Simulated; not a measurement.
### Question
LaB (rock salt, Fm-3m) is relaxed with PBEsol (plane waves, PAW). What lattice parameters of the conventional cell result?

### Answer
a = 5.575 Å.

### Question
Is it a metal or does it have a gap at this level?

### Answer
No gap at this level.

The start of the workflow was typed in or built on a structure type; neither database checked (COD, Materials Project) lists it. Whether it is the stable phase at ambient conditions was not checked. Symmetry was held in the PBEsol relaxation. At this level the phase is mechanically unstable. Its formation energy is positive at this level, so the cell may be metastable or incomplete. Spin–orbit coupling is left out wherever it is not named.

Potentials: the earlier of the program's two PAW sets. The files were generated under PBE; for other functionals the program regenerates the frozen cores, and for LDA and PBEsol the local potential too.
